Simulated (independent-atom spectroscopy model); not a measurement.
Simulated: angle-resolved photoelectron peak ratio of a uniform film on a substrate, with effective attenuation lengths from TPP-2M inelastic mean free paths (nominal band gaps) corrected for elastic scattering by the single-scattering albedo, Dirac-Hartree-Slater cross sections, magic-angle geometry in the dipole approximation. Angles are from the surface normal. Film Pt (21.38 g/cm³) on Si (2.33 g/cm³), photon energy 5414.7 eV, peaks Pt 3d5/2 (film) and Si 1s (substrate).

Attenuation lengths: 2.35 nm for the film peak in the film, 2.52 nm for the substrate peak in the film and 6.42 nm in the substrate.

Q: The model is R = R∞·[1 − exp(−d/(L_f cos θ))]/exp(−d/(L_s cos θ)), with L_f and L_s the lengths of the film and substrate peaks in the film, and R∞ = 2.352 the ratio of the two bulk signals. How thick is the film?

```tsv
emission angle (°)	film/substrate ratio
0	0.420
10	0.427
20	0.450
30	0.491
40	0.561
45	0.613
50	0.682
55	0.775
```

A: d = 0.39 nm. At normal emission 1 − exp(−d/L_f) = 0.153 and exp(−d/L_s) = 0.857, which gives R ≈ 0.420.
